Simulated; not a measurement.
ZrCl$_{2}$ in space group R3m (No. 160; Zr on 3a, Cl on 3a, Cl on 3a) is relaxed with PBE (plane waves, PAW). What lattice parameters of the conventional cell result?

a = 3.414 Å, c = 22.523 Å.

Give the free coordinates with the occupied sites.

In one choice of origin and axes:

```
atom  site  symmetry       x       y       z
----  ----  --------  ------  ------  ------
Zr      3a        3m  0.0000  0.0000  0.0001
Cl      3a        3m  0.0000  0.0000  0.4094
Cl      3a        3m  0.0000  0.0000  0.2574
```

Is it a metal or does it have a gap at this level?

A gap of 0.90 eV, indirect.

The first step of the workflow began from a Materials Project structure, measured or hypothetical; the Crystallography Open Database files this formula in space group No. 160, but the cells were not matched. Its standing as an ambient phase is unchecked. Symmetry was held in the PBE relaxation; whether a distortion lowers the energy is not shown. The run is not spin-polarised. The volume lies over 15 % above that of the usual cell of this phase: another minimum, or an error of the functional. A crystal of weakly bound layers computed without a dispersion correction: the cell and the soft elastic constants depend strongly on that. Scalar-relativistic: spin–orbit coupling is off unless named, which matters more the heavier the elements.

Potentials: the later of the program's two PAW sets.
